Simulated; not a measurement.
## Calculated ¹⁹³Ir nuclear quadrupole resonance for Ba6LiNb2IrCl2O12

Cell: a Materials Project structure (computed, not necessarily an observed phase).

```cif
data_Ba6LiNb2IrCl2O12
_symmetry_space_group_name_H-M 'Cm'
_symmetry_Int_Tables_number 8
_cell_length_a 10.8807
_cell_length_b 5.8459
_cell_length_c 15.2538
_cell_angle_alpha 90.000
_cell_angle_beta 92.972
_cell_angle_gamma 90.000
loop_
_atom_site_label
_atom_site_type_symbol
_atom_site_symmetry_multiplicity
_atom_site_Wyckoff_symbol
_atom_site_fract_x
_atom_site_fract_y
_atom_site_fract_z
Ba1 Ba 2 a 0.6729 0.0000 0.3688
Ba2 Ba 2 a 0.6700 0.0000 0.7874
Ba3 Ba 2 a 0.3187 0.0000 0.6375
Ba4 Ba 2 a 0.3590 0.0000 0.9194
Ba5 Ba 2 a 0.7013 0.0000 0.0393
Ba6 Ba 2 a 0.2943 0.0000 0.2162
Li Li 2 a 0.5342 0.0000 0.1707
Nb8 Nb 2 a 0.0020 0.0000 0.8146
Nb9 Nb 2 a 0.9865 0.0000 0.1846
Ir Ir 2 a 0.0023 0.0000 0.0026
Cl11 Cl 2 a 0.3260 0.0000 0.4247
Cl12 Cl 2 a 0.6690 0.0000 0.5794
O13 O 4 b 0.5748 0.2658 0.9161
O14 O 4 b 0.4178 0.2512 0.7574
O15 O 4 b 0.5751 0.2541 0.2482
O17 O 2 a 0.1552 0.0000 0.7576
O18 O 4 b 0.4308 0.7463 0.0898
O19 O 2 a 0.8330 0.0000 0.2399
O21 O 2 a 0.1506 0.0000 0.0892
O24 O 2 a 0.8494 0.0000 0.9104
```

One atom of each set is listed; the run and its k-mesh use a cell of 24 atoms with edges of 6.18, 6.18, 15.25 Å.

Computed with an electronic-structure code: DFT, PBE, plane waves and PAW, scalar-relativistic, 420 eV cutoff, Γ-centred 5×5×2 k-points, Fermi–Dirac smearing 0.02 eV.

¹⁹³Ir: I = 3/2, Q = 751.0 mb (year-2017 value). Static lattice, zero field.

Question: At which frequencies do the ¹⁹³Ir NQR lines lie?

Answer: For I = 3/2 there is one line, ν = (|C_Q|/2)(1 + η²/3)^½.

```csv
site,atoms,V_zz (10²¹ V/m²),C_Q (MHz),η,line frequencies (MHz)
Ir,1,12.72,231,0.88,129.7
```

Question: And for 191Ir (I = 3/2, Q = 816.0 mb) on Ir?

Answer: C_Q scales with Q to 251 MHz, with lines at 140.9 MHz.

The largest force is 0.6 eV/Å, so the atoms aren't at the calculated equilibrium and relaxing them would move these values. Spin–orbit coupling is left out, which by the program's warning shifts gradients at and beside heavy atoms such as Ir by some per cent, and by up to a factor of two.

The run behind this (24 atoms in its input) took 4.2 min on 2 threads of Arm Neoverse N1, with a peak memory of 1.5 GiB. Command: `dft run input.yaml --threads 2 --pin off --max-ram 5120MiB --backend cpu --events-out ev --progress --plain --runs-dir out`. The host was shared, so the time is rough. The program was a development build.
